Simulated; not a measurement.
SnO2 in space group Pa-3 (No. 205; Sn on 4a, O on 8c) at seven volumes, plane-wave PAW r²SCAN, the cell held cubic and fixed at each volume, with only the atoms relaxed. One row is withheld.

| V (Å³/atom) | P (GPa) | gap on the k-mesh (eV) |
|---|---|---|
| 10.063 | 26.89 | 2.71 |
| 10.395 | ? | ? |
| 10.727 | 7.53 | 1.95 |
| 11.059 | 0.02 | 1.60 |
| 11.390 | -6.30 | 1.27 |
| 11.722 | -11.62 | 0.97 |
| 12.054 | -16.08 | 0.68 |

Problem. Fit the shown pressures and predict the withheld one.

Solution. P = (3/2)B₀(x^(7/2) − x^(5/2))[1 + (3/4)(B′ − 4)(x − 1)] with x = (V₀/V)^(2/3). Least squares on the six rows gives V₀ = 11.060 Å³/atom, B₀ = 228 GPa, B′ = 4.65. At V = 10.395, x = 1.0422 and P = 16.34 GPa. The run itself gave 16.43 GPa.

Problem. Do the same for the gap.

Solution. A parabola in y = ln(V/V₀) gives E_g = 1.60 + (-11.2)y + (6)y² eV; at y = -0.0620 that is 2.32 eV. The run gave 2.32 eV.

The workflow started from a Materials Project entry (that database holds measured and hypothetical structures alike); the Crystallography Open Database copy checked does not list it. It is not the phase usual at ambient conditions (space group No. 136). The r²SCAN relaxation kept the symmetry of its start; whether a distortion lowers the energy is not shown. Spin–orbit coupling is left out wherever it is not named.

Potentials: the later of the program's two PAW sets.
